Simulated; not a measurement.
The cell whose phonons are given is a generated cell of B: the first start was made by placing the elements on the sites of a structure type, and the end was not matched to a known phase here, so it may be hypothetical.

Phonons of a relaxed structure of B by density-functional perturbation theory (low response-accuracy setting, no LO–TO term) at Γ and zone-boundary points with q components 0 or ½ of the primitive reciprocal vectors. Calculation: r2SCAN (plane waves to 500 eV, PAW, scalar-relativistic). Γ-centred k-mesh 14×14×10, Fermi–Dirac smearing 0.05 eV. The values are rounded to 5 cm⁻¹; in metals and narrow-gap cells they move by 10 % and more with mesh and smearing.

```yaml
crystal:
  lattice:
    - [1.46819, -2.66079, 0.00000]
    - [1.46819, 2.66079, 0.00000]
    - [0.00000, 0.00000, 3.26626]
  atoms:
    - { symbol: B, position: [0.34410, 0.65590, 0.59033] }
    - { symbol: B, position: [0.65590, 0.34410, 0.40967] }
    - { symbol: B, position: [0.84410, 0.15590, 0.90967] }
    - { symbol: B, position: [0.15590, 0.84410, 0.09033] }
```

Space group Cmce (No. 64), AFLOW prototype A_oC8_64_f (A11, as in Ga).

| q | wavenumbers (cm⁻¹; i marks imaginary) |
|---|---|
| Γ | 0 (×3), 350, 480, 555, 660, 680, 815, 820, 880, 955 |
| S (½, 0, 0) | 440 (×2), 530 (×2), 625 (×2), 755 (×2), 815 (×2), 850 (×2) |
| Y (½, ½, 0) | 140, 355, 405, 525, 535, 610, 660, 780, 785 (×2), 825, 870 |
| Z (0, 0, ½) | 360 (×2), 375 (×2), 625 (×2), 640 (×2), 725 (×2), 830 (×2) |

Q: What do these wavenumbers say about the structure?

A: No instability shows at these points (nothing beyond 15i cm⁻¹, the threshold used here). Other wavevectors were not sampled, so this does not prove stability.

No spin polarisation in the result.
